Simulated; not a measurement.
BeO:
```cif
data_Be2O2
_chemical_formula_sum 'Be2 O2'
_space_group_name_H-M_alt 'P 1'
_space_group_IT_number 1
_cell_length_a 2.69278
_cell_length_b 2.69278
_cell_length_c 4.37264
_cell_angle_alpha 90.000
_cell_angle_beta 90.000
_cell_angle_gamma 120.000
loop_
_space_group_symop_operation_xyz
  'x, y, z'
loop_
_atom_site_label
_atom_site_type_symbol
_atom_site_fract_x
_atom_site_fract_y
_atom_site_fract_z
_atom_site_occupancy
Be1 Be 0.33333 0.66667 0.99990 1
Be2 Be 0.66667 0.33333 0.49990 1
O1 O 0.33333 0.66667 0.37760 1
O2 O 0.66667 0.33333 0.87760 1
```

Relaxed with PBEsol.

**Question.** Which orbitals make up the states near the band edges in PBEsol in a plane-wave PAW code?

**Answer.** Top 1 eV of the valence band: O 2p 97 %. Bottom 1 eV of the conduction band: Be 2s 51 %, O 2s 36 %, O 2p 6 %, outside the projected shells 7 %. Projections are on Löwdin-orthogonalised atomic valence shells; empty p or d shells of many metals are not among them.

**Question.** Tabulate the density of states.

**Answer.** States/eV per cell of 4 atoms, in 0.25 eV bins, energy from the valence-band maximum.

| E (eV) | total | O 2p | Be 2s | O 2s |
|---|---|---|---|---|
| -6.50 | 0.00 | 0.00 | 0.00 | 0.00 |
| -6.25 | 0.07 | 0.06 | 0.01 | 0.00 |
| -6.00 | 0.17 | 0.15 | 0.01 | 0.00 |
| -5.75 | 1.28 | 1.12 | 0.10 | 0.01 |
| -5.50 | 1.82 | 1.61 | 0.12 | 0.02 |
| -5.25 | 2.11 | 1.86 | 0.14 | 0.03 |
| -5.00 | 1.96 | 1.71 | 0.15 | 0.04 |
| -4.75 | 1.61 | 1.39 | 0.14 | 0.04 |
| -4.50 | 1.54 | 1.33 | 0.12 | 0.04 |
| -4.25 | 1.69 | 1.47 | 0.12 | 0.05 |
| -4.00 | 1.42 | 1.23 | 0.10 | 0.05 |
| -3.75 | 1.11 | 0.98 | 0.07 | 0.03 |
| -3.50 | 1.98 | 1.77 | 0.11 | 0.03 |
| -3.25 | 1.70 | 1.54 | 0.08 | 0.03 |
| -3.00 | 1.78 | 1.62 | 0.06 | 0.03 |
| -2.75 | 2.33 | 2.15 | 0.07 | 0.03 |
| -2.50 | 2.43 | 2.26 | 0.05 | 0.02 |
| -2.25 | 2.46 | 2.30 | 0.04 | 0.02 |
| -2.00 | 2.69 | 2.53 | 0.03 | 0.02 |
| -1.75 | 3.07 | 2.91 | 0.03 | 0.01 |
| -1.50 | 3.73 | 3.56 | 0.02 | 0.01 |
| -1.25 | 4.26 | 4.09 | 0.01 | 0.01 |
| -1.00 | 2.80 | 2.70 | 0.01 | 0.01 |
| -0.75 | 1.85 | 1.79 | 0.00 | 0.00 |
| -0.50 | 1.26 | 1.23 | 0.00 | 0.00 |
| -0.25 | 0.77 | 0.76 | 0.00 | 0.00 |
| 0.00 | 0.11 | 0.11 | 0.00 | 0.00 |
| 0.25 | 0.00 | 0.00 | 0.00 | 0.00 |
| 0.50 | 0.00 | 0.00 | 0.00 | 0.00 |
| 0.75 | 0.00 | 0.00 | 0.00 | 0.00 |
| 1.00 | 0.00 | 0.00 | 0.00 | 0.00 |
| 1.25 | 0.00 | 0.00 | 0.00 | 0.00 |
| 1.50 | 0.00 | 0.00 | 0.00 | 0.00 |
| 1.75 | 0.00 | 0.00 | 0.00 | 0.00 |
| 2.00 | 0.00 | 0.00 | 0.00 | 0.00 |
| 2.25 | 0.00 | 0.00 | 0.00 | 0.00 |
| 2.50 | 0.00 | 0.00 | 0.00 | 0.00 |
| 2.75 | 0.00 | 0.00 | 0.00 | 0.00 |
| 3.00 | 0.00 | 0.00 | 0.00 | 0.00 |
| 3.25 | 0.00 | 0.00 | 0.00 | 0.00 |
| 3.50 | 0.00 | 0.00 | 0.00 | 0.00 |
| 3.75 | 0.00 | 0.00 | 0.00 | 0.00 |
| 4.00 | 0.00 | 0.00 | 0.00 | 0.00 |
| 4.25 | 0.00 | 0.00 | 0.00 | 0.00 |
| 4.50 | 0.00 | 0.00 | 0.00 | 0.00 |
| 4.75 | 0.00 | 0.00 | 0.00 | 0.00 |
| 5.00 | 0.00 | 0.00 | 0.00 | 0.00 |
| 5.25 | 0.00 | 0.00 | 0.00 | 0.00 |
| 5.50 | 0.00 | 0.00 | 0.00 | 0.00 |
| 5.75 | 0.00 | 0.00 | 0.00 | 0.00 |
| 6.00 | 0.00 | 0.00 | 0.00 | 0.00 |
| 6.25 | 0.00 | 0.00 | 0.00 | 0.00 |
| 6.50 | 0.00 | 0.00 | 0.00 | 0.00 |
| 6.75 | 0.00 | 0.00 | 0.00 | 0.00 |
| 7.00 | 0.00 | 0.00 | 0.00 | 0.00 |
| 7.25 | 0.00 | 0.00 | 0.00 | 0.00 |
| 7.50 | 0.00 | 0.00 | 0.00 | 0.00 |
| 7.75 | 0.04 | 0.00 | 0.02 | 0.02 |
| 8.00 | 0.08 | 0.00 | 0.04 | 0.03 |
| 8.25 | 0.12 | 0.01 | 0.06 | 0.04 |
| 8.50 | 0.18 | 0.01 | 0.09 | 0.06 |
| 8.75 | 0.36 | 0.02 | 0.14 | 0.07 |
| 9.00 | 0.97 | 0.05 | 0.26 | 0.11 |
| 9.25 | 1.77 | 0.10 | 0.45 | 0.16 |
| 9.50 | 2.25 | 0.12 | 0.45 | 0.14 |
| 9.75 | 1.77 | 0.10 | 0.37 | 0.10 |
| 10.00 | 1.57 | 0.08 | 0.30 | 0.07 |
| 10.25 | 1.34 | 0.07 | 0.23 | 0.05 |
| 10.50 | 1.11 | 0.06 | 0.20 | 0.04 |
| 10.75 | 1.13 | 0.06 | 0.22 | 0.04 |
| 11.00 | 0.87 | 0.05 | 0.18 | 0.03 |
| 11.25 | 0.66 | 0.04 | 0.14 | 0.02 |
| 11.50 | 0.55 | 0.03 | 0.12 | 0.02 |
| 11.75 | 0.47 | 0.02 | 0.09 | 0.01 |

Space group P6_3mc (wurtzite). Symmetry was held in the PBEsol relaxation; phonons on a q-mesh show no instability.

Potentials: the earlier of the program's two PAW sets. The files were generated under PBE; for other functionals the program regenerates the frozen cores, and for LDA and PBEsol the local potential too.
